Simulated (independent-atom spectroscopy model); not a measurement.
**Angle-resolved photoemission from 3.3 nm In on SiC**

Calculated: angle-resolved photoelectron peak ratio of a uniform film on a substrate, with effective attenuation lengths from TPP-2M inelastic mean free paths (nominal band gaps) corrected for elastic scattering by the single-scattering albedo, Dirac-Hartree-Slater cross sections, magic-angle geometry in the dipole approximation. Angles are from the surface normal. Film In (6.62 g/cm³) on SiC (3.21 g/cm³), photon energy 5414.7 eV, peaks In 2p3/2 (film) and Si 1s (substrate).

Attenuation lengths: 3.10 nm for the film peak in the film, 6.07 nm for the substrate peak in the film and 5.94 nm in the substrate.

The ratio is R = R∞·[1 − exp(−d/(L_f cos θ))]/exp(−d/(L_s cos θ)), with L_f and L_s the first two lengths and R∞ = 2.304 the ratio of the bulk signals, which holds the third.

```tsv
emission angle (°)	film/substrate ratio
0	2.60
10	2.64
20	2.79
30	3.05
40	3.52
45	3.87
50	4.34
55	5.01
```
